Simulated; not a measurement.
**Structure search for SrWN2**

The calculation used DFT PBE, scalar-relativistic, plane waves, PAW. All cells share a 420 eV cutoff and Γ-centred k meshes spaced at most about 0.3 Å⁻¹ (about 0.25 or finer for metals, 2π included). No spin polarisation.

Energies over the elements count from the elements' standard structures at the same level (N₂ as a molecule), with no fitted energy shifts.

All energies are static (0 K, no zero-point motion). Only the structures computed here compete, so a lower one can exist. These runs have no spin–orbit coupling, which can matter for W.

Invented guesses were relaxed alike, and ends that match in structure were merged. ΔE counts from the first row. Coordination counts N atoms around Sr and W (those within 1.25 times the shortest such distance or 1.15 times the sum of covalent radii, 1.27 where that leaves under three; the shortest distance is added where it exceeds 1.18 times the sum of covalent radii). The ends were matched against large subsets of the Crystallography Open Database and the Materials Project, so a missing match doesn't prove that a structure is unreported.

```json
{"#": "1", "reached from": "ordered mixture on the cation sites of nickel arsenide", "type and space group": "P-3m1 (No. 164)", "atoms": "4", "Å³/atom": "13.1", "coordination": "Sr 6, W 6", "ΔE (meV/atom)": "0", "gap on mesh (eV)": "0.00", "in databases": "no match"}
{"#": "2", "reached from": "close-packed anion layers stacked AA, repeated with a shift to B", "type and space group": "delafossite, R-3m (No. 166)", "atoms": "4", "Å³/atom": "15.4", "coordination": "Sr 2, W 6", "ΔE (meV/atom)": "356", "gap on mesh (eV)": "0.00", "in databases": "no match"}
{"#": "3", "reached from": "NaLi2N type (P6/mmm)", "type and space group": "P6/mmm (No. 191)", "atoms": "4", "Å³/atom": "19.4", "coordination": "Sr 12 from 3.9 Å, W 6", "ΔE (meV/atom)": "1339", "gap on mesh (eV)": "0.00", "in databases": "no match"}
{"#": "4", "reached from": "Na2MgPb type (P6_3/mmc)", "type and space group": "P6_3/mmc (No. 194)", "atoms": "8", "Å³/atom": "19.8", "coordination": "Sr 12 from 3.4 Å, W 2", "ΔE (meV/atom)": "1953", "gap on mesh (eV)": "0.00", "in databases": "no match"}
```

The lowest: Space group P-3m1 (No. 164), trigonal, a = 3.153 Å, c = 6.089 Å. Sr is surrounded by 6 N at 2.60 Å, 2 W at 3.04 Å and 6 Sr at 3.15 Å; W is surrounded by 6 N at 2.17 Å and 2 Sr at 3.04 Å; N has 3 W at 2.17 Å and 3 Sr at 2.60 Å. Its energy over the elements is −0.28 eV/atom. Whether it is stable depends on the other phases of the system, which aren't compared here. An observed structure of this formula, if there is one, may be missing.

```cif
data_structure
_symmetry_space_group_name_H-M 'P-3m1'
_symmetry_Int_Tables_number 164
_cell_length_a 3.1527
_cell_length_b 3.1527
_cell_length_c 6.0888
_cell_angle_alpha 90.000
_cell_angle_beta 90.000
_cell_angle_gamma 120.000
_cell_volume 52.41
loop_
_atom_site_label
_atom_site_type_symbol
_atom_site_symmetry_multiplicity
_atom_site_Wyckoff_symbol
_atom_site_fract_x
_atom_site_fract_y
_atom_site_fract_z
_atom_site_occupancy
Sr1 Sr 1 a 0.00000 0.00000 0.00000 1
W1 W 1 b 0.00000 0.00000 0.50000 1
N1 N 2 d 0.33333 0.66667 0.30588 1
```

The second: Space group R-3m (No. 166), trigonal, a = 3.244 Å, c = 20.243 Å. Around Sr lie 2 N at 2.41 Å, 6 Sr at 3.24 Å and 6 W at 3.86 Å; around W lie 6 N at 2.11 Å, 6 W at 3.24 Å, 6 Sr at 3.86 Å and 6 N at 3.87 Å; N has 3 W at 2.11 Å, 1 Sr at 2.41 Å and 3 N at 2.69 Å. Counting N atoms around Sr and W, the first has Sr 6, W 6 and the second has Sr 2, W 6. Cells relaxed within their symmetry can be saddle points.

```cif
data_structure
_symmetry_space_group_name_H-M 'P 1'
_symmetry_Int_Tables_number 1
_cell_length_a 7.0028
_cell_length_b 7.0028
_cell_length_c 7.0028
_cell_angle_alpha 26.788
_cell_angle_beta 26.788
_cell_angle_gamma 26.788
_cell_volume 61.51
loop_
_atom_site_label
_atom_site_type_symbol
_atom_site_fract_x
_atom_site_fract_y
_atom_site_fract_z
_atom_site_occupancy
Sr1 Sr 0.00000 0.00000 0.00000 1
W1 W 0.50000 0.50000 0.50000 1
N1 N 0.88088 0.88088 0.88088 1
N2 N 0.11912 0.11912 0.11912 1
```

Some types were kept out of the candidates beforehand, so the set may lack a known form.
